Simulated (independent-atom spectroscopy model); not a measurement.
## X-ray reflectivity of SiO₂ / HfN / Si

Calculated: specular X-ray reflectivity by Parratt recursion with Névot-Croce roughness and Henke factors; no beam divergence or background; θ is the grazing angle of incidence, not 2θ. Photon energy 10000 eV; layers from the top.

```tsv
layer	density (g/cm³)	thickness (nm)	roughness of its top (nm)
SiO₂	2.01	4.86	0.96
HfN	12.86	31.8	0.23
Si	2.33	substrate	0.49
```

(θ (°), log₁₀ R): (0.070, -0.01), (0.090, -0.01), (0.110, -0.02), (0.130, -0.02), (0.150, -0.03), (0.170, -0.04), (0.190, -0.05), (0.210, -0.06), (0.230, -0.07), (0.250, -0.09), (0.270, -0.12), (0.290, -0.15), (0.310, -0.21), (0.330, -0.29), (0.350, -0.44), (0.370, -0.69), (0.390, -0.90), (0.410, -1.20), (0.430, -1.38), (0.450, -1.35), (0.470, -1.58), (0.490, -1.93), (0.510, -1.77), (0.530, -1.67), (0.550, -1.88), (0.570, -2.29), (0.590, -2.14), (0.610, -1.92), (0.630, -1.99), (0.650, -2.36), (0.670, -2.58), (0.690, -2.26), (0.710, -2.14), (0.730, -2.32), (0.750, -2.76), (0.770, -2.80), (0.790, -2.47), (0.810, -2.41), (0.830, -2.62), (0.850, -3.10), (0.870, -3.11), (0.890, -2.75), (0.910, -2.67), (0.930, -2.87), (0.950, -3.36), (0.970, -3.49), (0.990, -3.06), (1.010, -2.92), (1.030, -3.05), (1.050, -3.48)

The reflectivity stays below one half from 0.35° on. Away from its ends the grid shows 7 minima deeper than 0.02 in log₁₀ R, and log₁₀ R is -3.5 at 1.05°.
